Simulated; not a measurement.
Consider the following.

La (diamond, space group No. 227), a = b = c = 6.562 Å, α = β = γ = 90.00°; the cell used has 2 atoms.

This is the PBEsol-relaxed structure.

### Question
All from the unnamed program at the PBEsol level (PAW), unless another level is named. Predict the density of states at the Fermi level.

### Answer
0.51 states/eV per atom (mean over ±0.08 eV).

### Question
Next, the gap with spin–orbit coupling?

### Answer
none (metallic).

Space group Fd-3m (diamond). The start of the workflow was typed in or built on a structure type; neither database checked (COD, Materials Project) lists it. It is not the phase usual at ambient conditions (space group No. 194). The PBEsol relaxation kept the symmetry of its start. At this level the phase is mechanically unstable. The volume moved by -40 % from the start of the relaxation. Scalar-relativistic: spin–orbit coupling is off unless named, which matters more the heavier the elements.

Potentials: the earlier of the program's two PAW sets. The files were generated under PBE; for other functionals the program regenerates the frozen cores, and for LDA and PBEsol the local potential too.
